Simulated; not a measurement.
## PaGe in the CsCl-type structure

Computed with an electronic-structure code (plane waves, PAW, 500 eV cutoff): r²SCAN, scalar-relativistic, collinear spin, Γ-centred 10×10×10 mesh, 0.05 eV Gaussian smearing; PAW files: the program's generated set soft_2.

```xyz
2
Lattice="3.5333 0.0000 0.0000 0.0000 3.5333 0.0000 0.0000 0.0000 3.5333" Properties=species:S:1:pos:R:3 pbc="T T T"
Pa    0.0000    0.0000    0.0000
Ge    1.7667    1.7667    1.7667
```

The cell came from substitution into a structure type; whether the compound takes it is for experiment to say.

Magnetic state: ferromagnetic, site spin moments Pa 0.65 μB.

The cell is relaxed to zero pressure at this level.

The cell has space group Pm-3m (read at 0.01 Å). In it the stress is 0.05, 0.05, 0.05, 0.00, 0.00, 0.00 GPa and the largest force component 0.000 eV/Å. Each change below starts from this cell, without further relaxation. Stress is in GPa, positive in compression, in the order xx, yy, zz, yz, xz, xy; energies are counted from the cell above and are free energies with the smearing's entropy, which match forces and stress in a metal.

Task: One atom was moved along a Cartesian axis, and these forces appeared. Which atom, and about how far?
```tsv
atom	Fx (eV/Å)	Fy	Fz
Pa1	0.000	0.000	0.299
Ge2	0.000	0.000	-0.299
```

Result: Atom 2 (Ge) is moved by 0.08 Å along z; the energy changes by 11.7 meV per cell. Moving the other atom the opposite way is the same thing.

Task: What stress follows from an engineering strain of -2 % in yz, atoms carried along?

Result: 0.13, 0.06, 0.06, -0.10, 0.00, 0.00 GPa; the energy changes by -0.3 meV per cell.
The stress changes with the wrong sign for a stable crystal (a clamped-atom constant of about -5.1 GPa), so the cell is unstable against this strain on this mesh; in a metal a finer mesh can change the sign.

Scalar-relativistic only: spin–orbit splittings of the heavy atoms' levels are missing. The run wasn't fully tested for a lower electronic state. Site moments are of spin, integrated over atomic spheres.

Timing: 3 timed runs behind this (inputs of 2 atoms) took 24 to 60 s of wall time each, on 2 threads of Arm Neoverse V2. Launch command: `dft run input.yaml --threads 2 --pin off --max-ram 3072MiB --backend cpu --events-out ev --progress --plain --runs-dir out`. The hosts were shared with other jobs. The program was a development build.
